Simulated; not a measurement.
MgTe (wurtzite, P6_3mc) under volume change, plane-wave PAW PBE, shape and atoms relaxed at each volume.

```
V (Å³/atom)  E − E(relaxed) (meV/atom)     P (GPa)  gap on the k-mesh (eV)
-----------  -------------------------  ----------  ----------------------
31.383                      (withheld)  (withheld)              (withheld)
32.418                            14.6        2.38                    2.65
33.452                             3.4        1.10                    2.51
34.487                             0.0        0.00                    2.37
35.522                      (withheld)  (withheld)              (withheld)
36.556                            11.9       -1.75                    2.12
37.591                            25.5       -2.44                    2.00
```

Question: Complete the blanks.

Answer: 
- 31.383, E − E(relaxed) (meV/atom): 34.7
- 31.383, P (GPa): 3.89
- 31.383, gap on the k-mesh (eV): 2.81
- 35.522, E − E(relaxed) (meV/atom): 3.1
- 35.522, P (GPa): -0.94
- 35.522, gap on the k-mesh (eV): 2.24

Question: What does a third-order Birch–Murnaghan fit give for V₀, B₀ and B′?

Answer: V₀ = 34.49 Å³/atom, B₀ = 33.9 GPa, B′ = 4.2.

Question: How does the gap respond to pressure near equilibrium?

Answer: dE_g/d ln V ≈ -4.5 eV, so dE_g/dP = −(dE_g/d ln V)/B₀ ≈ 130 meV/GPa (for the gap sampled on this mesh).

The cell was relaxed with PBE under the symmetry of its start; of distortions, only those at the zone centre were tested. Spin–orbit coupling is left out wherever it is not named.

Potentials: the later of the program's two PAW sets.
